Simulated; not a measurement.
PtS (P4_2/mmc) was relaxed and computed twice (plane waves, PAW), once with PBE and once with r²SCAN.

```
                                                                                       run 1                                             run 2
--------------  ----------------------------------------------------------------------------  ------------------------------------------------
cell            a = 3.5318 Å, b = 3.5318 Å, c = 6.1115 Å, α = 90.00°, β = 90.00°, γ = 90.00°  a = b = 3.496 Å, c = 6.111 Å, α = β = γ = 90.00°
gap (eV)                                                                                0.41                                              0.78
ΔH_f (eV/atom)                                                                         -0.44                                             -0.55
```

**Question.** Which run used which functional?

**Answer.** Run 1 is PBE, run 2 is r²SCAN.

Standing as an ambient phase not checked: PtS, P4_2/mmc (Pt on 2c, S on 2e). All cells were relaxed under the symmetry of their starts (and spin orders); stability against distortions was not tested throughout. Rows with no word on spin ran without spin polarisation. Spin–orbit coupling is left out wherever it is not named.

Potentials: the earlier of the program's two PAW sets. The files were generated under PBE; for other functionals the program regenerates the frozen cores, and for LDA and PBEsol the local potential too.

The program is a plane-wave DFT code.

Formation energies count from the lowest solids of the elements computed at the same level, not from gases.
